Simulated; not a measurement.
BeAlNO in space group P3m1 (No. 156; Al on 1b, Be on 1c, O on 1b, N on 1c) under volume change, PBE in a plane-wave PAW code, shape and atoms relaxed at each volume.

```json
[
 {"V (Å³/atom)": "8.319", "E − E(relaxed) (meV/atom)": "___", "P (GPa)": "___", "gap on the k-mesh (eV)": "___"},
 {"V (Å³/atom)": "8.593", "E − E(relaxed) (meV/atom)": "___", "P (GPa)": "___", "gap on the k-mesh (eV)": "___"},
 {"V (Å³/atom)": "8.867", "E − E(relaxed) (meV/atom)": "5.0", "P (GPa)": "6.01", "gap on the k-mesh (eV)": "4.57"},
 {"V (Å³/atom)": "9.141", "E − E(relaxed) (meV/atom)": "0.0", "P (GPa)": "0.01", "gap on the k-mesh (eV)": "4.37"},
 {"V (Å³/atom)": "9.416", "E − E(relaxed) (meV/atom)": "4.5", "P (GPa)": "-5.19", "gap on the k-mesh (eV)": "4.19"},
 {"V (Å³/atom)": "9.690", "E − E(relaxed) (meV/atom)": "17.4", "P (GPa)": "-9.70", "gap on the k-mesh (eV)": "4.01"},
 {"V (Å³/atom)": "9.964", "E − E(relaxed) (meV/atom)": "37.4", "P (GPa)": "-13.60", "gap on the k-mesh (eV)": "3.84"}
]
```

**Question.** What belongs in the gaps?

**Answer.** 
- 8.319, E − E(relaxed) (meV/atom): 50.0
- 8.319, P (GPa): 20.96
- 8.319, gap on the k-mesh (eV): 4.97
- 8.593, E − E(relaxed) (meV/atom): 21.1
- 8.593, P (GPa): 12.94
- 8.593, gap on the k-mesh (eV): 4.77

**Question.** What does a third-order Birch–Murnaghan fit give for V₀, B₀ and B′?

**Answer.** V₀ = 9.14 Å³/atom, B₀ = 186 GPa, B′ = 3.8.

**Question.** How does the gap respond to pressure near equilibrium?

**Answer.** dE_g/d ln V ≈ -6.3 eV, so dE_g/dP = −(dE_g/d ln V)/B₀ ≈ 34 meV/GPa (for the gap sampled on this mesh).

The start of the workflow was typed in or built on a structure type; neither database checked (COD, Materials Project) lists it. Its standing as an ambient phase is unchecked. The PBE relaxation kept the symmetry of its start; its stability against distortions is not shown here.

Potentials: the earlier of the program's two PAW sets.
